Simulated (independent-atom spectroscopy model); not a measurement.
## Hg₄Pt: photoelectron survey

Material: Hg₄Pt, density 13.995 g/cm³ (from a cell in the Crystallography Open Database). Simulated survey. Each area is atoms × Dirac-Hartree-Slater cross section × dipole angular factor (unpolarised light) × TPP-2M mean free path, with flat transmission and tabulated elemental binding energies, so there are no chemical shifts. The TPP-2M gap parameter is set to 0, which shortens the paths if the solid is an insulator. At this photon energy non-dipole terms are ignored and TPP-2M is extrapolated. Listed are full shells bound by more than 14 eV, with kinetic energy above 150 eV and area above 1 % of the strongest (a doublet is listed only if both partners pass the cuts on binding and kinetic energy, and then whole if its stronger partner passes 1 %); Auger lines and the 2s levels of N, O and F are left out, and shallow levels are bands in real solids.

Conditions: photon energy 9251.7 eV, 45° between source and analyser.

```tsv
binding energy (eV)	assignment	relative intensity
51.7	Pt 5p3/2	1.2
64.5	Hg 5p3/2	5.5
65.3	Pt 5p1/2	0.75
83.1	Hg 5p1/2	3.5
99.9	Hg 4f7/2	2.4
104.0	Hg 4f5/2	1.9
127.0	Hg 5s	3.3
314.6	Pt 4d5/2	4.7
331.6	Pt 4d3/2	3.5
358.8	Hg 4d5/2	21.7
378.2	Hg 4d3/2	16.4
519.4	Pt 4p3/2	6.8
576.6	Hg 4p3/2	29.8
609.1	Pt 4p1/2	4.1
680.2	Hg 4p1/2	17.8
725.4	Pt 4s	3.4
802.2	Hg 4s	14.6
2122.0	Pt 3d5/2	19.3
2202.0	Pt 3d3/2	14.3
2295.0	Hg 3d5/2	86.7
2385.0	Hg 3d3/2	64.6
2645.0	Pt 3p3/2	23.7
2847.0	Hg 3p3/2	100.0
3027.0	Pt 3p1/2	13.2
3279.0	Hg 3p1/2	54.9
3296.0	Pt 3s	9.4
3562.0	Hg 3s	38.0
```
